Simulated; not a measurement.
NaEuO₂ (NaFeO2-type structure)

Level of theory: DFT, PBE, scalar-relativistic, collinear spin; plane waves to 420 eV with PAW datasets, Γ-centred 3×3×6 mesh, 0.05 eV Gaussian smearing; PAW files: the program's generated set soft_2.

```xyz
16
Lattice="3.5136 2.0286 11.1515 -3.5136 2.0286 11.1515 0.0000 -2.0286 5.5758" Properties=species:S:1:pos:R:3 pbc="T T T"
Na    0.0000    0.0000    8.3636
Eu    0.0000    0.0000    0.0000
O     0.0000    0.0000    4.3810
O     0.0000    0.0000   12.3463
Na   -1.7568    1.0143   13.9394
Eu   -1.7568    1.0143    5.5758
O    -1.7568    1.0143    9.9567
O    -1.7568    1.0143   17.9221
Na    1.7568    1.0143   13.9394
Eu    1.7568    1.0143    5.5758
O     1.7568    1.0143    9.9567
O     1.7568    1.0143   17.9221
Na    0.0000    2.0286   19.5151
Eu    0.0000    2.0286   11.1515
O     0.0000    2.0286   15.5325
O     0.0000    2.0286   23.4978
```

The start was a prototype's sites filled with these elements, not a measured cell.

Starting moments: Eu 6.6 μB on each such atom, all parallel.

The run ends ferromagnetic, with site spin moments Eu 6.01; O -0.12 μB.

The cell above (space group R-3m at a tolerance of 0.05 Å) comes from a relaxation within its symmetry on a finer mesh. All atoms were then moved at random (spread 0.15 Å) and the cell was relaxed without symmetry.

Task: Is the structure a local minimum under this test?

Result: It returns: the energy ends within 0.1 meV/atom of the undisturbed cell and space group R-3m is found again (tolerance 0.05 Å). The test covers only distortions that fit this cell.

```json
{"step (a selection, trial steps included)": "1", "E − E(end) (meV/atom)": "200.9"}
{"step (a selection, trial steps included)": "2", "E − E(end) (meV/atom)": "61.1"}
{"step (a selection, trial steps included)": "3", "E − E(end) (meV/atom)": "11.8"}
{"step (a selection, trial steps included)": "4", "E − E(end) (meV/atom)": "0.0"}
{"step (a selection, trial steps included)": "5", "E − E(end) (meV/atom)": "0.0"}
```

No spin–orbit coupling, a notable omission for heavy elements. Site moments are of spin, integrated over atomic spheres. For an f⁶ shell, the formal count of Eu here, Hund's rules give L = S = 3 and J = 0, a non-magnetic ion. Spin-polarised DFT, with or without U, favours a large spin moment instead, a known failure, so moments and magnetic energies here aren't predictions. No antiparallel order was tried. The k-mesh is coarse, so small energy differences aren't converged.

Wall time of the runs with 16 atoms in the input, where recorded: PBE single point, 84 s; PBE cell relaxation, 21 min. They ran on 2 threads of Arm Neoverse V2. Launch command: `dft run input.yaml --threads 2 --pin off --max-ram 2662MiB --backend cpu --events-out ev --progress --plain --runs-dir out`. The times give a sense of scale, and aren't a controlled comparison. The hosts were shared with other jobs. The program was a development build.
